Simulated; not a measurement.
Polymorphs of HfO₂, each relaxed with DFT-r²SCAN with PAW potentials:

A: Pca2_1, a = 5.247 Å, b = 5.031 Å, c = 5.060 Å, α = β = γ = 90.00°

B: Pbca, a = 5.0636 Å, b = 10.0126 Å, c = 5.2301 Å, α = 90.00°, β = 90.00°, γ = 90.00°

C: fluorite (Fm-3m), a = b = c = 5.059 Å, α = β = γ = 90.00°

D: rutile (P4_2/mnm), a = 4.839 Å, b = 4.839 Å, c = 3.221 Å, α = 90.00°, β = 90.00°, γ = 90.00°

E: P2_1/c, a = 5.114 Å, b = 5.182 Å, c = 5.296 Å, α = γ = 90.00°, β = 99.46°

Q: Rank these by energy per atom at 0 K (lowest first), as r²SCAN gives it.

A: E (+0 meV/atom), B (+15 meV/atom), A (+21 meV/atom), D (+41 meV/atom), C (+81 meV/atom)

Q: Give each one's gap.

A: A 4.94 eV; B 4.83 eV; C 4.30 eV; D 4.53 eV; E 4.60 eV.

Not the usual ambient phase: A; B; C; D. Unstable at this level: C. All cells were relaxed under the symmetry of their starts (and spin orders); stability against distortions was not tested throughout. Named crystals with no word on spin ran without spin polarisation. Scalar-relativistic: spin–orbit coupling is off unless named, which matters more the heavier the elements.

Energies hold the estimated change up to a 700 eV cutoff; steps of a few meV lie near the error of the meshes.

Potentials: the earlier of the program's two PAW sets. The files were generated under PBE; for other functionals the program regenerates the frozen cores, and for LDA and PBEsol the local potential too.
